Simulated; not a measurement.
Input:

Starting cell, HgSe (zinc blende):

```xyz
2
Lattice="0.0000 3.0667 3.0667 3.0667 0.0000 3.0667 3.0667 3.0667 0.0000" Properties=species:S:1:pos:R:3 pbc="T T T"
Se     1.5333     1.5333     1.5333
Hg     0.0000     0.0000     0.0000
```

Scan: atom 2 (Hg, nearest neighbour Se at 2.656 Å; its periodic images, 4.3 Å or more away, move with it) is displaced along Cartesian [111], direction (0.577, 0.577, 0.577) in Cartesian axes, by s. The other atoms stay.

The numbers are results of PBEsol (plane waves to 420 eV, PAW, scalar-relativistic), not measurements. k mesh 8×8×8 (Γ-centred), Fermi-Dirac smearing 0.05 eV. The energy includes the smearing's −TS. With partly filled bands, energies and forces of such displacements shift with the k mesh and the smearing. At this level the bands of HgSe touch or barely overlap. HgSe was relaxed with its symmetry unable to fall. Spin-orbit coupling is left out, though Hg is heavy. The zero of ΔE is the undisplaced structure.

The scan covers s from -0.270 to 0.270 Å in 11 points.

Q: Is this a single well or a double well?

A: A single well with its minimum at or next to zero displacement.

Q: Is the energy the same for displacements of ±0.270 Å, and if not, which side lies higher?

A: Not even: the positive side lies higher at ±0.270 Å. With its periodic images moving along, the atom's site symmetry in this cell is -43m.

Q: What is the energy change at s = 0.270 Å?

A: 196 meV/cell.

Q: What force acts on the atom along the line at s = -0.270 Å?

A: 0.484 eV/Å.

Q: What is the force constant k = d²E/ds² of this move at s = 0?

A: 3.21 eV/Å².

(A displaced cell: forces are minus the slopes of the energy, force constants its curvatures, and phonons follow from these.)
